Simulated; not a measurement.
## Strain response of Zr₃Ag

These are results of an electronic-structure code, DFT PBEsol, scalar-relativistic, plane waves, PAW, not measurements. (420 eV cutoff, 12×12×12 k-mesh, Gaussian smearing of 0.10 eV, no spin polarisation)

The relaxed crystal:

```
CELL_PARAMETERS angstrom
4.34247 0.00000 0.00000
0.00000 4.34247 0.00000
0.00000 0.00000 4.34247
ATOMIC_POSITIONS crystal
Zr 0.50000 0.50000 0.00000
Zr 0.00000 0.50000 0.50000
Zr 0.50000 0.00000 0.50000
Ag 0.00000 0.00000 0.00000
```

Deformation: biaxial strain in the a-b plane, with the length and tilt of c and the atoms relaxed, all within the symmetry that the strain leaves. Energies are extrapolated to zero smearing. Stress is positive in compression, on the Cartesian axes of the cell above.

Strains computed: -3.0, -2.0, -1.0, +1.0, +2.0, +3.0 %.

(1) At which strain does the energy stand 1.2 meV/atom over the relaxed crystal with σxx = 0.98, σyy = 0.98, σzz = -0.01 GPa?

Answers

(1) -1.0 %.

Timing: 7 of the runs behind this (inputs of 4 atoms) needed 10 s to 2.1 min of wall time each (median 1.9 min), on one thread of Arm Neoverse V1 or Arm Neoverse V2. The hosts were shared, and the program was a development build.
